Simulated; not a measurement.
Each is relaxed and computed with plane-wave PAW r²SCAN. Which is the only one with a gap?
(A) LaGe2Ru2, I4/mmm (La on 2a, Ge on 4e, Ru on 4d)
(B) LaSi2Pt2, P4/nmm (Pearson symbol tP10)
(C) LaSi2Pt, Cmcm (La on 4c, Si on 4c, Si on 4c, Pt on 4c)
(D) LaOF, R-3m (La on 6c, O on 6c, F on 6c)

D, LaOF, R-3m (La on 6c, O on 6c, F on 6c). LaOF: gap 4.67 eV; LaGe2Ru2: metal; LaSi2Pt2: metal; LaSi2Pt: metal. Standing as an ambient phase not checked: LaOF, R-3m (La on 6c, O on 6c, F on 6c); LaGe2Ru2, I4/mmm (La on 2a, Ge on 4e, Ru on 4d); LaSi2Pt2, P4/nmm (Pearson symbol tP10); LaSi2Pt, Cmcm (La on 4c, Si on 4c, Si on 4c, Pt on 4c). All cells were relaxed under the symmetry of their starts (and spin orders); stability against distortions was not tested throughout. Rows with no word on spin ran without spin polarisation. Scalar-relativistic: spin–orbit coupling is off unless named, which matters more the heavier the elements.

Potentials: the earlier of the program's two PAW sets. The files were generated under PBE; for other functionals the program regenerates the frozen cores, and for LDA and PBEsol the local potential too.
